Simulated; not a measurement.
## Relaxing ZnCd₂S₃

Method: DFT PBE, scalar-relativistic, plane waves, PAW. (420 eV cutoff, 8×8×8 k-mesh, Gaussian smearing of 0.02 eV, no spin polarisation)

What was changed: 2 of 3 Zn sites taken by Cd, cell and atoms relaxed.

Command:

```bash
dft run input.yaml --threads 1 --pin off --max-ram 2560MiB --backend cpu --events-out ev --progress --plain --runs-dir out
```

Input:

```yaml
crystal:
  lattice:
    - [0.0, 2.8822372485, -2.8822372485]
    - [5.764474497, 0.0, 0.0]
    - [-2.8822372485, -5.764474497, -2.8822372485]
  atoms:
    - { symbol: Cd, position: [1.0, 0.0, 1.0] }
    - { symbol: Zn, position: [0.3333333333, 0.3333333333, 0.6666666667] }
    - { symbol: Cd, position: [0.6666666667, 0.6666666667, 0.3333333333] }
    - { symbol: S, position: [0.1666666667, 0.4166666667, 0.3333333333] }
    - { symbol: S, position: [0.5, 0.75, 0.0] }
    - { symbol: S, position: [0.8333333333, 0.0833333333, 0.6666666667] }
basis:
  ecutwfc: 420
kpoints:
  mp_grid: { grid: [8, 8, 8] }
hamiltonian:
  xc: pbe
scf:
  occupations: { method: gaussian, width: 0.02 }
output:
  forces: true
  stress: true
  eigenvalues: true
relax:
  adjacent_minimum: "off"
  f_tol: 0.015
  max_steps: 60
  cell: { stress_tol: 0.15 }
```

F is the free energy. Steps run on the plane waves of an earlier cell, but the last one, and at times one on the way, on a freshly chosen basis, so a repeated geometry can differ a little in energy.

Steps:

```csv
step,F − F(1) (eV),largest force component (eV/Å),V (Å³/atom),P (GPa)
1,0.0000,1.301,23.944,0.83
2,-0.2687,0.130,24.246,-0.74
3,-0.2808,0.074,23.862,0.10
4,-0.2816,0.015,23.910,-0.01
5,-0.2815,0.015,23.910,-0.01
```

Relaxed structure:

```cif
data_structure
_symmetry_space_group_name_H-M 'P 1'
_symmetry_Int_Tables_number 1
_cell_length_a 4.0574
_cell_length_b 5.7835
_cell_length_c 7.0607
_cell_angle_alpha 114.177
_cell_angle_beta 106.698
_cell_angle_gamma 90.000
_cell_volume 143.46
loop_
_atom_site_label
_atom_site_type_symbol
_atom_site_fract_x
_atom_site_fract_y
_atom_site_fract_z
_atom_site_occupancy
Cd1 Cd 0.99669 0.99791 0.99338 1
Zn1 Zn 0.33333 0.33389 0.66667 1
Cd2 Cd 0.66998 0.67120 0.33995 1
S1 S 0.17517 0.40898 0.35034 1
S2 S 0.49149 0.72530 0.98299 1
S3 S 0.83333 0.11272 0.66667 1
```

It takes space group Imm2 (No. 44, orthorhombic). Conventional cell: a = 4.057 Å, b = 12.227 Å, c = 5.783 Å, α = 90.00°, β = 90.00°, γ = 90.00°. Around Cd (site symmetry m) lie 4 S at 2.55 to 2.56 Å. Zn (site symmetry mm2) has 4 S at 2.36 to 2.40 Å as nearest neighbours. S (site symmetry m) is surrounded by 1 Zn at 2.36 Å and 3 Cd at 2.55 to 2.56 Å. S (site symmetry mm2) has 2 Zn at 2.40 Å and 2 Cd at 2.56 Å as nearest neighbours.

The run converged. Time: 2.2 min on 1 thread of Intel(R) Xeon(R) 6975P-C (Granite Rapids), with other jobs on the host, peak memory 0.71 GiB.